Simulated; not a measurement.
# Profile along the Hf–Hf line in Hf (space group P6/mmm)

Hf (space group P6/mmm)

```xyz
3
Lattice="4.8551 0.0000 0.0000 -2.4276 4.2047 0.0000 0.0000 0.0000 3.0295" Properties=species:S:1:pos:R:3 pbc="T T T"
Hf     2.4276     1.4016     1.5148
Hf     0.0000     2.8031     1.5148
Hf     0.0000     0.0000     0.0000
```

Fields along a shortest Hf–Hf line of a (-1 1 0 0) plane (3.03 Å), from Hf to Hf, interpolated on the slice's grid (step about 0.2 Å). Calculation: LDA (plane waves to 420 eV, PAW, scalar-relativistic). k mesh 11×11×15. Inside the PAW spheres the values are not all-electron values, and peaks at nuclei hang on which shells count as valence. Hf is run without spin polarisation. Hf was relaxed with its symmetry unable to fall. Spin-orbit coupling is left out, though Hf is heavy. This structure of Hf comes from the Materials Project and wasn't matched to a measured cell, so whether it has been observed is unchecked; the measured ambient cells at hand have space group No. 194.

```json
[
 {"distance from Hf (Å)": "0.00", "valence electron density (e/Å³)": "35.61", "electron localisation function": "x"},
 {"distance from Hf (Å)": "0.15", "valence electron density (e/Å³)": "32.24", "electron localisation function": "x"},
 {"distance from Hf (Å)": "0.30", "valence electron density (e/Å³)": "23.94", "electron localisation function": "x"},
 {"distance from Hf (Å)": "0.45", "valence electron density (e/Å³)": "14.58", "electron localisation function": "x"},
 {"distance from Hf (Å)": "0.61", "valence electron density (e/Å³)": "7.35", "electron localisation function": "0.80"},
 {"distance from Hf (Å)": "0.76", "valence electron density (e/Å³)": "3.14", "electron localisation function": "0.66"},
 {"distance from Hf (Å)": "0.91", "valence electron density (e/Å³)": "1.23", "electron localisation function": "0.43"},
 {"distance from Hf (Å)": "1.06", "valence electron density (e/Å³)": "0.53", "electron localisation function": "0.23"},
 {"distance from Hf (Å)": "1.21", "valence electron density (e/Å³)": "0.30", "electron localisation function": "0.17"},
 {"distance from Hf (Å)": "1.36", "valence electron density (e/Å³)": "0.23", "electron localisation function": "0.20"},
 {"distance from Hf (Å)": "1.51", "valence electron density (e/Å³)": "0.21", "electron localisation function": "0.23"},
 {"distance from Hf (Å)": "1.67", "valence electron density (e/Å³)": "0.23", "electron localisation function": "0.20"},
 {"distance from Hf (Å)": "1.82", "valence electron density (e/Å³)": "0.30", "electron localisation function": "0.17"},
 {"distance from Hf (Å)": "1.97", "valence electron density (e/Å³)": "0.53", "electron localisation function": "0.23"},
 {"distance from Hf (Å)": "2.12", "valence electron density (e/Å³)": "1.23", "electron localisation function": "0.43"},
 {"distance from Hf (Å)": "2.27", "valence electron density (e/Å³)": "3.14", "electron localisation function": "0.66"},
 {"distance from Hf (Å)": "2.42", "valence electron density (e/Å³)": "7.35", "electron localisation function": "0.80"},
 {"distance from Hf (Å)": "2.58", "valence electron density (e/Å³)": "14.58", "electron localisation function": "x"},
 {"distance from Hf (Å)": "2.73", "valence electron density (e/Å³)": "23.94", "electron localisation function": "x"},
 {"distance from Hf (Å)": "2.88", "valence electron density (e/Å³)": "32.24", "electron localisation function": "x"},
 {"distance from Hf (Å)": "3.03", "valence electron density (e/Å³)": "35.61", "electron localisation function": "x"}
]
```

x: too close to a nucleus for the ELF to mean much.

Density on the Hf–Hf line (3.03 Å) at its midpoint: 0.21 e/Å³. ELF at that point: 0.2.
